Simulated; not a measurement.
# RaIn3 in the AuCu3-type structure

Method: PBE, scalar-relativistic; no spin polarisation; PAW, 600 eV, Γ-centred 8×8×8 mesh, 0.05 eV Gaussian smearing. The datasets are the program's generated set soft_2.

```cif
data_structure
_symmetry_space_group_name_H-M 'P 1'
_symmetry_Int_Tables_number 1
_cell_length_a 5.1630
_cell_length_b 5.1630
_cell_length_c 5.1630
_cell_angle_alpha 90.000
_cell_angle_beta 90.000
_cell_angle_gamma 90.000
_cell_volume 137.63
loop_
_atom_site_label
_atom_site_type_symbol
_atom_site_fract_x
_atom_site_fract_y
_atom_site_fract_z
_atom_site_occupancy
Ra1 Ra 0.00000 0.00000 0.00000 1
In1 In 0.00000 0.50000 0.50000 1
In2 In 0.50000 0.50000 0.00000 1
In3 In 0.50000 0.00000 0.50000 1
```

The cell came from substitution into a structure type; no database entry of this phase was matched, which doesn't show that none exists.

The cell above was scaled in volume, its shape and atoms being fixed by the lattice's symmetry. Energies are counted from the cell above.

The cell is relaxed to zero pressure at this level.

| V (Å³/atom) | ΔE (meV/atom) | P from the stress (GPa) |
| --- | --- | --- |
| 32.515 | 9.78 | 1.68 |
| 33.031 | 5.13 | 1.18 |
| 33.720 | 1.31 | 0.56 |
| 34.408 | 0.00 | 0.01 |
| 35.096 | 0.99 | -0.49 |
| 35.784 | 4.05 | -0.94 |
| 36.816 | 11.99 | -1.51 |
| 37.848 | 23.29 | -1.99 |

Question: Do the energies and the pressures agree? Compare −ΔE/ΔV between neighbouring points (1 meV/Å³ = 0.1602 GPa) with the mean of their pressures.

Answer: 
```tsv
interval (Å³/atom)	−ΔE/ΔV (GPa)	mean P (GPa)
32.52 to 33.03	1.4	1.4
33.03 to 33.72	0.9	0.9
33.72 to 34.41	0.3	0.3
34.41 to 35.10	-0.2	-0.2
35.10 to 35.78	-0.7	-0.7
35.78 to 36.82	-1.2	-1.2
36.82 to 37.85	-1.8	-1.8
```
They differ by 0.02 GPa at most.

Question: What do the two routes give for V0, B0 and B0′?

Answer: A third-order Birch–Murnaghan fit of the energies: V0 = 34.44 Å³/atom, B0 = 26 GPa, B0′ = 4.6. A polynomial of P in ln V, with B = −dP/d ln V at P = 0: V0 = 34.42 Å³/atom, B0 = 26 GPa, B0′ = 4.4.

B0·V0 = 26.3 GPa × 34.44 Å³ = 5.66 eV/atom sets the scale: near the minimum ΔE ≈ ½ B0 V0 x², with x = V/V0 − 1, and a pressure of 0.26 GPa squeezes the volume by about 1 %. At the ends of the curve: x = −5.6 % predicts 8.8 meV/atom and the run gives 9.8; x = +9.9 % predicts 27.8 meV/atom and the run gives 23.3. The lopsidedness is anharmonic: atoms resist being pushed together more than being pulled apart.

Scalar-relativistic only: spin–orbit splittings of the heavy atoms' levels are missing. The run is a metal.

Cost: 8 of the runs behind this (PBE single point; inputs of 4 atoms) took 41 s to 2.3 min of wall time each (median 43 s), on 2 threads (processor not recorded). The program was a development build.
